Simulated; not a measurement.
Level of theory: DFT PBE, scalar-relativistic, plane waves, PAW. All cells share a 420 eV cutoff and Γ-centred k meshes spaced at most about 0.3 Å⁻¹ (2π included). No spin polarisation.

Energies over the elements count from the elements' standard structures at the same level (H₂ as a molecule), with no fitted energy shifts.

Temperature and zero-point effects are left out. Kohn–Sham gaps at this level usually fall short of measured ones. With hydrogen, zero-point motion can shift formation energies by some tens of meV/atom.

The competitors are the elements and 1 reference phase of this chemical system (from databases or known types: BeH2), relaxed at the same level; other known phases may be missing.

Problem. Find a crystal containing Be and H that lies within 0.1 eV/atom of the hull of database phases or under it, with a gap near 4.3 eV.

Solution. BeH2, space group I-42d (No. 122), at 0.011 eV/atom against the elements, with a gap of 4.29 eV on its mesh. Be has 4 H at 1.46–1.47 Å; H has 2 Be at 1.46–1.47 Å.

```yaml
crystal:
  lattice:
    - [-2.92632, 2.92632, 2.44762]
    - [2.92632, -2.92632, 2.44762]
    - [2.92632, 2.92632, -2.44762]
  atoms:
    - { symbol: Be, position: [0.94620, 0.12500, 0.32121] }
    - { symbol: Be, position: [0.87500, 0.19620, 0.82120] }
    - { symbol: Be, position: [0.80380, 0.62500, 0.67880] }
    - { symbol: Be, position: [0.37500, 0.05380, 0.17880] }
    - { symbol: H, position: [0.11066, 0.32054, 0.67418] }
    - { symbol: H, position: [0.63934, 0.81352, 0.70989] }
    - { symbol: H, position: [0.64636, 0.43648, 0.32582] }
    - { symbol: H, position: [0.10364, 0.92946, 0.29011] }
    - { symbol: H, position: [0.07054, 0.36066, 0.17418] }
    - { symbol: H, position: [0.67946, 0.35364, 0.79011] }
    - { symbol: H, position: [0.18648, 0.89636, 0.82582] }
    - { symbol: H, position: [0.56352, 0.88934, 0.20989] }
```

The lowest competing phase:

```tsv
phase	space group	source	share of atoms	ΔE_f (eV/atom)
BeH2	Ibam (No. 72)	Materials Project	1.0000	-0.053
```

The candidate lies 64 meV/atom above it (65 meV/atom from unrounded values). The candidate matches no cell in the subsets of the Crystallography Open Database and the Materials Project at hand. It is metastable at best. Checks: no imaginary mode on a 2×2×2 q mesh. Other answers may fit too; this one was computed.
